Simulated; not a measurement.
Does relaxation matter for the field gradients of Ca₂Al₉Pt₃?

Start: a measured structure from the Crystallography Open Database (COD).

```
Ca Al Pt
1.0
     6.55245   -3.80835    0.00000
     6.55245    3.80835    0.00000
     0.00000    0.00000    9.47880
Ca Al Pt
4 18 6
Direct
  0.00374 0.67034 0.25000
  0.99626 0.32966 0.75000
  0.67034 0.00374 0.75000
  0.32966 0.99626 0.25000
  0.00019 0.33499 0.07560
  0.99981 0.66501 0.57560
  0.33499 0.00019 0.92440
  0.66501 0.99981 0.42440
  0.99981 0.66501 0.92440
  0.00019 0.33499 0.42440
  0.66501 0.99981 0.07560
  0.33499 0.00019 0.57560
  0.65980 0.54540 0.25000
  0.34020 0.45460 0.75000
  0.54540 0.65980 0.75000
  0.45460 0.34020 0.25000
  0.66730 0.33270 0.55660
  0.33270 0.66730 0.05660
  0.33270 0.66730 0.44340
  0.66730 0.33270 0.94340
  0.87000 0.13000 0.25000
  0.13000 0.87000 0.75000
  0.32952 0.32952 0.00000
  0.67048 0.67048 0.50000
  0.67048 0.67048 0.00000
  0.32952 0.32952 0.50000
  0.00000 0.00000 0.00000
  0.00000 0.00000 0.50000
```

Sites (sets of like atoms) are named by element and the number of their first atom in this list.

Level of theory: DFT, PBE, plane waves and PAW, scalar-relativistic, 420 eV cutoff, Γ-centred 5×5×4 k-points, Fermi–Dirac smearing 0.05 eV.

The largest force at the start is 0.10 eV/Å. Relaxing the ions at fixed cell moves them by 0.013 Å at most (atom 12, Al) and 0.009 Å rms. End positions:

```
CELL_PARAMETERS angstrom
6.55245 -3.80835 0.00000
6.55245 3.80835 0.00000
0.00000 0.00000 9.47880
ATOMIC_POSITIONS crystal
Ca 0.00365 0.67035 0.25000
Ca 0.99635 0.32965 0.75000
Ca 0.67035 0.00365 0.75000
Ca 0.32965 0.99635 0.25000
Al 0.00003 0.33473 0.07699
Al 0.99997 0.66527 0.57699
Al 0.33473 0.00003 0.92301
Al 0.66527 0.99997 0.42301
Al 0.99997 0.66527 0.92301
Al 0.00003 0.33473 0.42301
Al 0.66527 0.99997 0.07699
Al 0.33473 0.00003 0.57699
Al 0.65977 0.54537 0.25000
Al 0.34023 0.45463 0.75000
Al 0.54537 0.65977 0.75000
Al 0.45463 0.34023 0.25000
Al 0.66732 0.33268 0.55777
Al 0.33268 0.66732 0.05777
Al 0.33268 0.66732 0.44223
Al 0.66732 0.33268 0.94223
Al 0.86898 0.13102 0.25000
Al 0.13102 0.86898 0.75000
Pt 0.32905 0.32905 0.00000
Pt 0.67095 0.67095 0.50000
Pt 0.67095 0.67095 0.00000
Pt 0.32905 0.32905 0.50000
Pt 0.00000 0.00000 0.00000
Pt 0.00000 0.00000 0.50000
```

```csv
site,atom,moved (Å),first shell before,first shell after,V_zz before (10²¹ V/m²),η before
Ca,1,0.001,"11 Al at 3.04–3.18 Å, 6 Pt at 3.43–3.47 Å","11 Al at 3.03–3.18 Å, 6 Pt at 3.43–3.47 Å",-0.14,0.57
Al5,5,0.013,"3 Pt at 2.58–2.64 Å, 6 Al at 2.76–3.31 Å, 3 Ca at 3.04–3.09 Å","3 Pt at 2.58–2.64 Å, 6 Al at 2.75–3.28 Å, 3 Ca at 3.03–3.10 Å",1.92,0.22
Al13,13,0.000,"2 Pt at 2.57 Å, 8 Al at 2.69–3.31 Å, 2 Ca at 3.08–3.18 Å","2 Pt at 2.57 Å, 8 Al at 2.69–3.32 Å, 2 Ca at 3.08–3.18 Å",1.56,0.80
Al17,17,0.011,"3 Pt at 2.59–2.63 Å, 8 Al at 2.77–3.31 Å, 2 Ca at 3.09 Å; also 1 Al at 3.67 Å","3 Pt at 2.59–2.63 Å, 8 Al at 2.77–3.32 Å, 2 Ca at 3.08 Å; also 1 Al at 3.64 Å",3.11,0.11
Al21,21,0.008,"2 Pt at 2.57 Å, 8 Al at 2.74–3.29 Å, 2 Ca at 3.11 Å","2 Pt at 2.57 Å, 6 Al at 2.73–2.75 Å",1.48,0.93
Pt23,23,0.006,8 Al at 2.57–2.63 Å,8 Al at 2.57–2.64 Å,2.70,0.30
Pt27,27,0.000,8 Al at 2.57–2.64 Å,8 Al at 2.57–2.64 Å,2.63,0.21
```

Q: What are V_zz and η after the relaxation?

A: 

```json
{"site": "Ca", "atom": "1", "V_zz after": "-0.13", "η after": "0.55", "change of V_zz": "+0.01"}
{"site": "Al5", "atom": "5", "V_zz after": "1.88", "η after": "0.23", "change of V_zz": "-0.04"}
{"site": "Al13", "atom": "13", "V_zz after": "1.52", "η after": "0.82", "change of V_zz": "-0.04"}
{"site": "Al17", "atom": "17", "V_zz after": "3.04", "η after": "0.12", "change of V_zz": "-0.07"}
{"site": "Al21", "atom": "21", "V_zz after": "1.42", "η after": "0.93", "change of V_zz": "-0.06"}
{"site": "Pt23", "atom": "23", "V_zz after": "2.60", "η after": "0.23", "change of V_zz": "-0.10"}
{"site": "Pt27", "atom": "27", "V_zz after": "2.70", "η after": "0.12", "change of V_zz": "+0.07"}
```

The largest change of V_zz is on Pt23, from 2.70 to 2.60. In per cent, |V_zz| changes by -2 on Al, -4 to +3 on Pt (all sites that start above 2).

The run finds no gap above 0.1 eV (a metal, or nearly one), so the gradients can move by 10 % or more with the k-mesh. Spin–orbit coupling is left out, which by the program's warning shifts gradients at and beside heavy atoms such as Pt by some per cent, and by up to a factor of two.

Timing: of two timed runs behind this (inputs of 28 atoms), the shorter took 64 s of wall time and the longer 2.1 min, on 2 threads of Intel Xeon Platinum 8259CL (Skylake/Cascade Lake). Launch command: `dft run input.yaml --threads 2 --pin off --max-ram 5120MiB --backend cpu --events-out ev --progress --plain --runs-dir out`. The hosts were shared, so the times are rough. The program was a development build.
